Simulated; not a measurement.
TiGe₂:
```
CELL_PARAMETERS angstrom
      4.58248     0.00000     0.00000
     -2.29124     3.96854     0.00000
      0.00000     0.00000     2.63656
ATOMIC_POSITIONS crystal
  Ti 0.00000 0.00000 0.00000
  Ge 0.33333 0.66667 0.50000
  Ge 0.66667 0.33333 0.50000
```

This is the PBE+D3(BJ)-relaxed structure.

**Question.** All from DFT-PBE+D3(BJ) with PAW potentials, unless another level is named. Estimate the density of states at the Fermi level.

**Answer.** 0.61 states/eV per atom (mean over ±0.08 eV).

**Question.** And the formation energy from the elements (no fitted shifts)?

**Answer.** -0.16 eV/atom.

**Question.** Predict the gap with spin–orbit coupling.

**Answer.** none (metallic).

Space group P6/mmm. The cell is a constructed one: a structure type filled with these elements; neither database checked (COD, Materials Project) lists it. COD files the formula under space group No. 70, so this cell is another polymorph or a model. Its standing as an ambient phase is unchecked. The PBE+D3(BJ) relaxation kept the symmetry of its start; its stability against distortions is not shown here. The run is not spin-polarised. The references are the lowest solids computed at this level, not always the standard phases. Spin–orbit coupling is left out wherever it is not named.

Potentials: the earlier of the program's two PAW sets.
